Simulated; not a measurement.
Starting cell, ZrN (rock salt):

```
CELL_PARAMETERS angstrom
      0.00000     4.59474     4.59474
      2.29737     2.29737     4.59474
      2.29737     2.29737     0.00000
ATOMIC_POSITIONS crystal
  N  0.00000 0.00000 0.00000
  N  0.50000 0.00000 0.00000
  Zr 0.00000 0.50000 0.50000
  Zr 0.50000 0.50000 0.50000
```

A phonon eigenvector at X = (0.5, 0.5, 0.0) is frozen into this cell: atom i moves by Q times the vector below, so Q is the largest atomic displacement, in Å. The cell is held. (q is in reciprocal vectors of the primitive cell; the cell shown is doubled to hold the pattern.)

```json
[
 {"atom": "N1", "x": "0.000", "y": "0.000", "z": "1.000"},
 {"atom": "N2", "x": "0.000", "y": "0.000", "z": "-1.000"},
 {"atom": "Zr3", "x": "0.000", "y": "0.000", "z": "-0.059"},
 {"atom": "Zr4", "x": "0.000", "y": "0.000", "z": "0.059"}
]
```

Computed with PBE (plane waves to 420 eV, PAW, scalar-relativistic). k mesh 17×17×17 (Γ-centred), Fermi-Dirac smearing 0.05 eV. E stands for the smeared free energy. Stress and pressure are positive under compression. With partly filled bands, energies and forces of such displacements shift with the k mesh and the smearing. ZrN is run without spin polarisation. ZrN was relaxed with its symmetry unable to fall. The zero of ΔE is the undisplaced structure.

```json
[
 {"Q (Å)": "-0.180", "ΔE (meV/cell)": "352", "−dE/dQ from forces (eV/Å)": "3.963", "P (GPa)": "3.8"},
 {"Q (Å)": "-0.150", "ΔE (meV/cell)": "243", "−dE/dQ from forces (eV/Å)": "3.286", "P (GPa)": "2.6"},
 {"Q (Å)": "-0.120", "ΔE (meV/cell)": "155", "−dE/dQ from forces (eV/Å)": "2.607", "P (GPa)": "1.7"},
 {"Q (Å)": "-0.090", "ΔE (meV/cell)": "87", "−dE/dQ from forces (eV/Å)": "1.936", "P (GPa)": "0.9"},
 {"Q (Å)": "-0.060", "ΔE (meV/cell)": "38", "−dE/dQ from forces (eV/Å)": "1.283", "P (GPa)": "0.4"},
 {"Q (Å)": "-0.030", "ΔE (meV/cell)": "10", "−dE/dQ from forces (eV/Å)": "0.638", "P (GPa)": "0.1"},
 {"Q (Å)": "0.000", "ΔE (meV/cell)": "0", "−dE/dQ from forces (eV/Å)": "0.000", "P (GPa)": "0.0"},
 {"Q (Å)": "0.030", "ΔE (meV/cell)": "10", "−dE/dQ from forces (eV/Å)": "-0.638", "P (GPa)": "0.1"},
 {"Q (Å)": "0.060", "ΔE (meV/cell)": "38", "−dE/dQ from forces (eV/Å)": "-1.283", "P (GPa)": "0.4"},
 {"Q (Å)": "0.090", "ΔE (meV/cell)": "87", "−dE/dQ from forces (eV/Å)": "-1.936", "P (GPa)": "0.9"},
 {"Q (Å)": "0.120", "ΔE (meV/cell)": "155", "−dE/dQ from forces (eV/Å)": "-2.607", "P (GPa)": "1.7"},
 {"Q (Å)": "0.150", "ΔE (meV/cell)": "243", "−dE/dQ from forces (eV/Å)": "-3.286", "P (GPa)": "2.6"},
 {"Q (Å)": "0.180", "ΔE (meV/cell)": "352", "−dE/dQ from forces (eV/Å)": "-3.963", "P (GPa)": "3.8"}
]
```

Key numbers:

* **Energy at Q = 0.180 Å**: 352 meV/cell
* **Space group of the distorted cell**: P4/nmm (No. 129), lowered from Fm-3m
* **Symmetry of the curve**: even: the same for both signs
* **Shape of the curve**: a single well with its minimum at or next to zero displacement
* **Harmonic wavenumber from the curvature (finite differences)**: 449 cm⁻¹
* **Wavenumber by perturbation theory (DFPT, on another k mesh)**: 448 cm⁻¹

(For displaced atoms, the force is minus the slope of the energy, and its curvature is a force constant, which sets phonon frequencies.)
